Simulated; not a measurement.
Structure search for NdZrS₂

These are results of an electronic-structure code, DFT PBE, scalar-relativistic, plane waves, PAW, and for the lanthanide a 4f-in-core norm-conserving potential, not measurements. All cells share a 660 eV cutoff and Γ-centred k meshes spaced at most about 0.3 Å⁻¹ (about 0.25 or finer for metals, 2π included). No spin polarisation.

The zero of energy is the elements' standard structures at the same level; no fitted shifts are applied.

Temperature and zero-point effects are left out. Only the structures computed here compete, so a lower one can exist. For metals, differences of a few meV/atom aren't resolved. In P-6m2, R-3m, R3m, P4/mmm an odd number of valence electrons (the lanthanide is held trivalent, its 4f shell in the core) allows no gap without spin; another valence of the lanthanide, a larger cell or a magnetic state could open one. The reference form of S is held partly by dispersion forces, which this level lacks.

Invented guesses were relaxed alike, and ends that match in structure were merged. ΔE counts from the first row. Coordination counts S atoms around Nd and Zr (those within 1.25 times the shortest such distance or 1.15 times the sum of covalent radii, 1.27 where that leaves under three). The ends were matched against large subsets of the Crystallography Open Database and the Materials Project, so a missing match doesn't prove that a structure is unreported.

| # | reached from | type and space group | atoms | Å³/atom | coordination | ΔE (meV/atom) | gap on mesh (eV) | in databases |
| --- | --- | --- | --- | --- | --- | --- | --- | --- |
| 1 | random cell | P-6m2 (No. 187) | 4 | 20.8 | Nd 6, Zr 6 | 0 | 0.00 | no match |
| 2 | random cell | R-3m (No. 166) | 4 | 20.6 | Nd 6, Zr 6 | 0 | 0.00 | no match |
| 3 | random cell | R3m (No. 160) | 4 | 20.8 | Nd 6, Zr 6 | 26 | 0.00 | no match |
| 4 | LiGdSe2 type (I4_1/amd) | I4_1/amd (No. 141) | 8 | 20.8 | Nd 6, Zr 6 | 66 | 0.00 | no match |
| 5 | random cell | P4/mmm (No. 123) | 4 | 20.9 | Nd 6, Zr 6 | 102 | 0.00 | no match |
| 6 | CaIn2Cu type (Cmcm) | Cmcm (No. 63) | 8 | 19.8 | Nd 8, Zr 6 | 116 | 0.00 | no match |

The first two are tied within the noise. The first: Space group P-6m2 (No. 187), hexagonal, a = 3.626 Å, c = 7.309 Å. Nd is surrounded by 6 S at 2.91 Å, 6 Nd at 3.63 Å and 2 Zr at 3.65 Å; Zr has 6 S at 2.65 Å, 6 Zr at 3.63 Å and 2 Nd at 3.65 Å; S is surrounded by 3 Zr at 2.65 Å and 3 Nd at 2.91 Å. Its energy over the elements is −1.69 eV/atom. A negative formation energy is needed for stability but isn't enough: competing phases decide. An observed structure of this formula, if there is one, may be missing.

```
CELL_PARAMETERS angstrom
3.62621 0.00000 0.00000
-1.81311 3.14039 0.00000
0.00000 0.00000 7.30923
ATOMIC_POSITIONS crystal
Nd 0.66667 0.33333 0.50000
Zr 0.66667 0.33333 0.00000
S 0.33333 0.66667 0.22299
S 0.33333 0.66667 0.77701
```

The second: Space group R-3m (No. 166), trigonal, a = 3.863 Å, c = 19.096 Å. Nd is surrounded by 6 S at 2.84 Å, 6 Nd at 3.86 Å and 6 Zr at 3.89 Å; Zr has 6 S at 2.64 Å, 6 Zr at 3.86 Å and 6 Nd at 3.89 Å; S is surrounded by 3 Zr at 2.64 Å and 3 Nd at 2.84 Å. Counting S atoms around Nd and Zr, the first and the second both have Nd 6, Zr 6. Cells relaxed within their symmetry can be saddle points.

```cif
data_structure
_symmetry_space_group_name_H-M 'P 1'
_symmetry_Int_Tables_number 1
_cell_length_a 6.7449
_cell_length_b 6.7449
_cell_length_c 6.7449
_cell_angle_alpha 33.279
_cell_angle_beta 33.279
_cell_angle_gamma 33.279
_cell_volume 82.26
loop_
_atom_site_label
_atom_site_type_symbol
_atom_site_fract_x
_atom_site_fract_y
_atom_site_fract_z
_atom_site_occupancy
Nd1 Nd 0.50000 0.50000 0.50000 1
Zr1 Zr 0.00000 0.00000 0.00000 1
S1 S 0.74110 0.74110 0.74110 1
S2 S 0.25890 0.25890 0.25890 1
```

Some candidate types were left out of the draw beforehand, so a known form may be missing.

The lanthanide is trivalent by construction, without f bands, f moments or other valences. The reference runs of the other elements, and any phases without the lanthanide, used 420 eV, which shifts energies against them by under 10 meV/atom. The lanthanide's reference is the lowest of its hcp, dhcp and fcc cells.
